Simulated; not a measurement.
SiSn:
```yaml
crystal:
  lattice:
    - [3.44391, 0.00000, 0.00000]
    - [0.00000, 3.44391, 0.00000]
    - [0.00000, 0.00000, 3.44391]
  atoms:
    - { symbol: Sn, position: [0.00000, 0.00000, 0.00000] }
    - { symbol: Si, position: [0.50000, 0.50000, 0.50000] }
```

Relaxed with PBEsol. Special points in fractions of this cell's reciprocal vectors: Γ (0.000, 0.000, 0.000); X (0.000, 0.500, 0.000); M (0.500, 0.500, 0.000); R (0.500, 0.500, 0.500).

List the band energies nearest the Fermi level at these points for PBEsol in a plane-wave PAW code.

In eV from the Fermi level; about four levels below and three above (degenerate sets whole), none deeper than 8.9 eV; … stands for higher levels left out; points with the same levels are listed once.

```csv
k,below,above
Γ,-1.07 -0.53 -0.53 -0.53,3.50 3.50 …
X,–,2.28 2.28 2.98
M,-6.53 -6.39 -5.25 -5.25,3.18 5.77 6.44 6.44
R,-1.94 -1.94 -1.94 -1.87 -1.87 -1.87,…
```

Space group Pm-3m (CsCl type). A made-up cell: these elements were put on the sites of a structure type; neither database checked (COD, Materials Project) lists it. Its standing as an ambient phase is unchecked. The PBEsol relaxation kept the symmetry of its start. At this level the phase is mechanically unstable. Scalar-relativistic: spin–orbit coupling is off unless named, which matters more the heavier the elements.

Potentials: the earlier of the program's two PAW sets. The files were generated under PBE; for other functionals the program regenerates the frozen cores, and for LDA and PBEsol the local potential too.
